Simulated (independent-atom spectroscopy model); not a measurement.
Monte Carlo simulation with 6000 electron tracks, free-atom Dirac elastic cross sections and the Joy-Luo stopping power; no straggling, secondaries or channelling. Densities come from database cells, mostly DFT-relaxed, and some compounds are hypothetical. Beam energy 15 keV, normal incidence.

Question: Which material comes closest to a target of 530 for depth holding 99 % of tracks (nm)?
A. CaFe₄Sb₁₂ (7.455 g/cm³)
B. BRh (9.336 g/cm³)
C. NdZr₃F₁₅ (4.334 g/cm³)
D. ErBRh₃ (11.277 g/cm³)

Answer: D. The values are ErBRh₃ 520; BRh 620; CaFe₄Sb₁₂ 780; NdZr₃F₁₅ 1300.

Timing: 4 timed runs behind this (inputs of 4 to 19 atoms) took 0.78 to 3 s of wall time each, on one thread of Intel Xeon at 2.6 GHz (Ice Lake). The hosts were shared with other jobs, which can slow a run.
